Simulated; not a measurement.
Sb3Au in space group Im-3m (No. 229; Sb on 6b, Au on 2a) at seven volumes, plane-wave PAW r²SCAN, scaled uniformly. One row is withheld.

```csv
V (Å³/atom),P (GPa)
23.572,8.87
24.349,5.36
25.126,2.44
25.903,0.00
26.680,?
27.458,-3.73
28.235,-5.14
```

Problem. Fit the shown pressures and predict the withheld one.

Solution. P = (3/2)B₀(x^(7/2) − x^(5/2))[1 + (3/4)(B′ − 4)(x − 1)] with x = (V₀/V)^(2/3). Least squares on the six rows gives V₀ = 25.903 Å³/atom, B₀ = 74.1 GPa, B′ = 5.05. At V = 26.680, x = 0.9805 and P = -2.03 GPa. The run itself gave -2.03 GPa.

The workflow started from an entry of the Crystallography Open Database (COD). Its standing as an ambient phase is unchecked. The cell was relaxed with r²SCAN under the symmetry of its start; its stability against distortions is not shown here. Spin–orbit coupling is left out wherever it is not named.

Potentials: the later of the program's two PAW sets.
